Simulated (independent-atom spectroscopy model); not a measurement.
## Angle-resolved photoemission from 0.34 nm SnO₂ on Si

Simulated: angle-resolved photoelectron peak ratio of a uniform film on a substrate, with effective attenuation lengths from TPP-2M inelastic mean free paths (nominal band gaps) corrected for elastic scattering by the single-scattering albedo, Dirac-Hartree-Slater cross sections, magic-angle geometry in the dipole approximation. Angles are from the surface normal. Film SnO₂ (6.49 g/cm³) on Si (2.33 g/cm³), photon energy 1486.7 eV, peaks Sn 3d5/2 (film) and Si 2s (substrate).

Attenuation lengths: 1.51 nm for the film peak in the film, 1.93 nm for the substrate peak in the film and 2.75 nm in the substrate.

The ratio is R = R∞·[1 − exp(−d/(L_f cos θ))]/exp(−d/(L_s cos θ)), with L_f and L_s the first two lengths and R∞ = 4.345 the ratio of the bulk signals, which holds the third.

```csv
emission angle (°),film/substrate ratio
0,1.04
10,1.06
20,1.11
30,1.22
40,1.39
45,1.52
50,1.68
55,1.91
```
